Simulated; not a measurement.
CdTe:
```
CdTe
1.0
    4.52331     0.00000     0.00000
   -2.26166     3.91730     0.00000
    0.00000     0.00000    10.26369
Cd Te
3 3
Direct
  0.50040   0.00000   0.66667
  0.00000   0.50040   0.33333
  0.49960   0.49960   0.00000
  0.50026   0.00000   0.16667
  0.00000   0.50026   0.83333
  0.49974   0.49974   0.50000
```

PBEsol (plane waves, PAW) gives a gap of 0.09 eV without spin–orbit coupling, maximum at A, minimum at Γ.

**Question.** What happens when spin–orbit coupling is switched on?

**Answer.** The gap closes at this level.

Space group P6_222. The start of the workflow was typed in or built on a structure type; neither database checked (COD, Materials Project) lists it. It is not the phase usual at ambient conditions (space group No. 216). Symmetry was held in the PBEsol relaxation; of distortions, only those at the zone centre were tested. Point labels and valley counts follow the cell and symmetry of the run, lower than the named group.

Potentials: the earlier of the program's two PAW sets. The files were generated under PBE; for other functionals the program regenerates the frozen cores, and for LDA and PBEsol the local potential too.
